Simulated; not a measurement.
ZnF$_{2}$:
```
ZnF2
1.0
    4.70266     0.00000     0.00000
    0.00000     4.70266     0.00000
    0.00000     0.00000     3.12760
Zn F
2 4
Direct
  0.00000   0.00000   0.00000
  0.50000   0.50000   0.50000
  0.30318   0.30318   0.00000
  0.19682   0.80318   0.50000
  0.69682   0.69682   0.00000
  0.80318   0.19682   0.50000
```

Cartesian axes are those of the cell as given.

Problem. Give the high-frequency dielectric tensor and the Born effective charge tensors of the independent atoms from DFPT, r²SCAN in a plane-wave PAW code.

Solution. 
ε∞:
```
2.38  0.00  0.00
0.00  2.38  0.00
0.00  0.00  2.48
```
Z* of atom 1 (Zn), rows: field, columns: displacement, in e:
```
2.23  0.15  0.00
0.15  2.23  0.00
0.00  0.00  2.42
```
Z* of atom 3 (F), rows: field, columns: displacement, in e:
```
-1.12  -0.40   0.00
-0.40  -1.12   0.00
 0.00   0.00  -1.21
```

Static charges for comparison (Bader): Zn1 +1.53, F3 -0.77 e. Born charges measure polarisation by displacement and can exceed these by far.

Space group P4_2/mnm (rutile). The cell was relaxed with r²SCAN under the symmetry of its start.

Potentials: the later of the program's two PAW sets.
